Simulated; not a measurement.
**How far is this InP2 from the hull?**

Theory: DFT PBE, scalar-relativistic, plane waves, PAW. All cells share a 420 eV cutoff and Γ-centred k meshes spaced at most about 0.3 Å⁻¹ (about 0.25 or finer for metals, 2π included). No spin polarisation.

Energies over the elements count from the elements' standard structures at the same level, with no fitted energy shifts. The references include black phosphorus.

All energies are static (0 K, no zero-point motion). In InP2 R-3m an odd number of electrons in the primitive cell allows no gap without spin; a larger cell or a magnetic state could open one. The reference form of P is held partly by dispersion forces, which this level lacks.

The competitors are the elements and 2 reference phases of this chemical system (from databases or known types: InP, InP3), relaxed at the same level; other known phases may be missing.

The candidate was reached from: 4-, 6-connected net, elements by coordination.

```
In P
1.0
     2.04607    1.18130    4.83713
    -2.04607    1.18130    4.83713
     0.00000   -2.36259    4.83713
In P
1 2
Direct
  0.00000 0.00000 0.00000
  0.42809 0.42809 0.42809
  0.57191 0.57191 0.57191
```

The lowest competing mixture at this composition:

| phase | space group | source | share of atoms | ΔE_f (eV/atom) |
| --- | --- | --- | --- | --- |
| P | - | element | 0.3333 | -0.0005 |
| InP | F-43m (No. 216) | Materials Project | 0.6667 | -0.245 |

The lowest database cell of P (-0.0005) lies slightly below the reference, hence the non-zero entry.

Question: What are the hull's energy here, the candidate's formation energy and its margin?

Answer: The hull lies at -0.164 eV/atom, the weighted sum of the last column. The candidate has 0.037 eV/atom, which is 0.20 eV/atom above it (200 meV/atom from unrounded values). The candidate matches no cell in the subsets of the Crystallography Open Database and the Materials Project at hand. The margin is far too high for a likely synthesis. It holds P–P pairs (shortest 2.09 Å).
